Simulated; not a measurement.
A starting guess for Nb₃Ir:

```
CELL_PARAMETERS angstrom
      3.98596     0.00000     0.00000
      0.00000     3.98596     0.00000
      0.00000     0.00000     3.98596
ATOMIC_POSITIONS crystal
  Nb 0.00000 0.50000 0.50000
  Nb 0.50000 0.50000 0.00000
  Nb 0.50000 0.00000 0.50000
  Ir 0.00000 0.00000 0.00000
```

Question: What pressure does DFT-PBE with PAW potentials find here?

Answer: 21.2 GPa.

Question: Cell and atoms are relaxed under the start's symmetry. What changes?

Answer: The volume grows by 9.2 % and the energy changes by -89 meV/atom; space group Pm-3m. Structure at the end of this first relaxation, on a coarse k-mesh:
```
CELL_PARAMETERS angstrom
      4.10426     0.00000     0.00000
      0.00000     4.10426     0.00000
      0.00000     0.00000     4.10426
ATOMIC_POSITIONS crystal
  Nb 0.00000 0.50000 0.50000
  Nb 0.50000 0.50000 0.00000
  Nb 0.50000 0.00000 0.50000
  Ir 0.00000 0.00000 0.00000
```

The cell is a constructed one: a structure type filled with these elements; neither database checked (COD, Materials Project) lists it. COD files the formula under space group No. 223. Its standing as an ambient phase is unchecked. The cell was relaxed with PBE under the symmetry of its start; its stability against distortions is not shown here. No spin polarisation was allowed. Spin–orbit coupling is left out wherever it is not named.

Potentials: the earlier of the program's two PAW sets.
